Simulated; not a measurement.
An input:

Input:
```yaml
crystal:
  lattice:
    - [2.750300243, 0.0, 0.0]
    - [-1.3751501215, 2.3818298785, 0.0]
    - [0.0, 0.0, 4.9036924567]
  atoms:
    - { symbol: W, position: [0.3333333333, 0.6666666667, 0.75] }
    - { symbol: W, position: [0.6666666667, 0.3333333333, 0.25] }
kpoints:
  mp_grid: { grid: [17, 17, 9] }
basis: { xc_grid: 2 }
hamiltonian:
  xc: pbesol
  pseudopotentials: { paw: { folder: ./paw }, kind: paw }
scf:
  occupations: { method: gaussian, width: 0.1 }
relax:
  f_tol: 0.002
  max_steps: 60
  cell: { stress_tol: 0.015 }
output: { eigenvalues: true }
```

Task: How many symmetry operations and irreducible k-points will the run report?

Result: 24 operations, 165 of 2601 k-points.

Task: With a cutoff of 420 eV, how many plane waves at Γ?

Result: 647.

It took very roughly 15 core-seconds on shared server cores.

Space group P6_3/mmc (hcp (Mg type)). The start of the workflow was typed in or built on a structure type; the Crystallography Open Database copy checked does not list it. It is not the phase usual at ambient conditions (space group No. 229). Symmetry was held in the PBEsol relaxation; its stability against distortions is not shown here. No spin polarisation was allowed. Spin–orbit coupling is left out wherever it is not named.

Potentials: the earlier of the program's two PAW sets. The files were generated under PBE; for other functionals the program regenerates the frozen cores, and for LDA and PBEsol the local potential too.

The program is a plane-wave DFT code.
